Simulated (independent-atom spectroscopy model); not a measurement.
**X-ray reflectivity of PbS / CeO₂ / VO₂ / Si**

Calculated: specular X-ray reflectivity by Parratt recursion with Névot-Croce roughness and Henke factors; no beam divergence or background; θ is the grazing angle of incidence, not 2θ. Photon energy 6930.3 eV; layers from the top.

```
layer  density (g/cm³)  thickness (nm)  roughness of its top (nm)
  PbS             7.32            2.11                       0.54
 CeO₂              6.8            5.24                       0.61
  VO₂              4.5            1.94                       0.21
   Si             2.33       substrate                       0.39
```

(θ (°), log₁₀ R): (0.100, -0.03), (0.150, -0.05), (0.200, -0.08), (0.250, -0.12), (0.300, -0.24), (0.350, -0.36), (0.400, -0.52), (0.450, -0.71), (0.500, -0.95), (0.550, -1.24), (0.600, -1.57), (0.650, -1.94), (0.700, -2.26), (0.750, -2.43), (0.800, -2.45), (0.850, -2.45), (0.900, -2.49), (0.950, -2.56), (1.000, -2.68), (1.050, -2.83), (1.100, -2.99), (1.150, -3.14), (1.200, -3.26), (1.250, -3.33), (1.300, -3.39), (1.350, -3.45), (1.400, -3.55), (1.450, -3.69), (1.500, -3.88), (1.550, -4.13), (1.600, -4.38), (1.650, -4.49), (1.700, -4.39), (1.750, -4.25), (1.800, -4.14), (1.850, -4.10), (1.900, -4.12), (1.950, -4.19), (2.000, -4.33), (2.050, -4.55)

The reflectivity stays below one half from 0.35° on. Away from its ends the grid shows 1 minimum deeper than 0.02 in log₁₀ R, and log₁₀ R is -4.6 at 2.05°.
